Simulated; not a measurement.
Screening note. An acoustic mirror alternates quarter-wave layers of high and low impedance; the larger the ratio, the fewer layers.

bcc W serves as the reference. Each row is paired with the reference. Frequency 6 GHz, 3 pairs, polycrystalline averages.

Methods, by column: density: r²SCAN, relaxed cell; longitudinal speed: r²SCAN, elastic tensor, Hill average.

Started from generated or typed cells, with no claim that the phase is known: RuSi (CsCl type). Runs started from generated or typed cells of the structure named: ZrN; bcc W; CdS; hcp Re; fcc Ag. Whether these are the forms stable at ambient conditions was not checked: Pt3Ag (Cu3Au type). No claim is made that these are known or stable phases: Pb2TeSe (R-3m, hR4). Spin–orbit coupling is left out unless named.

```csv
crystal,density (g/cm³),v_l (km/s)
NaBr (rock salt),3.25,3.53
ZrN (rock salt),7.25,8.09
AgCl (rock salt),5.58,3.32
"bcc W, reference",19.20,5.28
AgI (zinc blende),5.48,2.55
"Pb2TeSe (R-3m, hR4)",8.04,3.21
CdS (wurtzite),4.72,4.19
AgBr (rock salt),6.44,3.02
RuSi (CsCl type),8.68,7.13
RbCl (rock salt),2.78,3.17
Pt3Ag (Cu3Au type),18.41,4.08
hcp Re,21.04,5.46
fcc Ag,10.36,3.67
```

Working rules: Z = ρ v_l; layer = v_l/4f; ratio = larger Z over smaller Z; isolation ≈ 20 × 3 × log₁₀(ratio), up to a constant set by the substrate.

### Question
From the table, find impedance, quarter wave, impedance ratio and isolation for AgI.

### Answer

1. Z = 5.48 × 2.55 = 13.97 MRayl
2. quarter wave: 2.55 km/s/(4 × 6 GHz) = 106 nm
3. impedance ratio: larger of 13.97/101.38 and its inverse = 7.257
4. isolation: 20 × 3 × log₁₀(7.257) = 52 dB

### Question
Put the candidates in order of impedance ratio, highest first.

### Answer
The same steps for every row:

| crystal | impedance (MRayl) | quarter wave (nm) | impedance ratio | isolation (dB) |
|---|---|---|---|---|
| NaBr (rock salt) | 11.47 | 147 | 8.839 | 57 |
| ZrN (rock salt) | 58.65 | 337 | 1.729 | 14 |
| AgCl (rock salt) | 18.53 | 138 | 5.471 | 44 |
| bcc W, reference | 101.38 | 220 | 1.000 | 0 |
| AgI (zinc blende) | 13.97 | 106 | 7.257 | 52 |
| Pb2TeSe (R-3m, hR4) | 25.81 | 134 | 3.928 | 36 |
| CdS (wurtzite) | 19.78 | 175 | 5.125 | 43 |
| AgBr (rock salt) | 19.45 | 126 | 5.212 | 43 |
| RuSi (CsCl type) | 61.89 | 297 | 1.638 | 13 |
| RbCl (rock salt) | 8.81 | 132 | 11.507 | 64 |
| Pt3Ag (Cu3Au type) | 75.11 | 170 | 1.350 | 8 |
| hcp Re | 114.88 | 228 | 1.133 | 3 |
| fcc Ag | 38.02 | 153 | 2.666 | 26 |

By impedance ratio (highest first): RbCl (11.507 ± 0.36), NaBr (8.839 ± 0.28), AgI (7.257 ± 0.23), AgCl (5.471 ± 0.17), AgBr (5.212 ± 0.16) ≈ CdS (5.125 ± 0.16), Pb2TeSe (R-3m, hR4) (3.928 ± 0.12), fcc Ag (2.666 ± 0.084), ZrN (1.729 ± 0.055), RuSi (CsCl type) (1.638 ± 0.052), Pt3Ag (Cu3Au type) (1.350 ± 0.043), hcp Re (1.133 ± 0.036). The ± follows from allowances picked for this note (density 1 %, longitudinal speed 3 %), carried to first order and added in quadrature, each row's own inputs moving alone; ≈ joins neighbours closer than their two ± added in quadrature.

Sputtered films are textured or amorphous and softer than these crystals; shear waves need a mirror of their own. Where several phases of a formula are at hand, those over 0.1 eV/atom above the lowest were not drawn (by r²SCAN where it compared them, else by the largest value; a layered or molecular lowest phase counts only with a dispersion term); other phases could lie lower still. Rows are a sample by related chemistry or structure, familiar materials first, kept where one row at least reaches a ratio of 2.5. Limits of the draw: impedance over 8 MRayl; for moduli and speeds, an anisotropy index under 2.5, no layered crystals; no unfamiliar magnets, and cubic perovskites only if shown or known to be stable. As a rule kept out of such tables: 4f compounds, open-shell compounds run without a Hubbard term, cells found unstable in the tests at hand, cells close to a higher symmetry, and runs set to a pressure or over 12 % in volume from the crystal's fullest run.
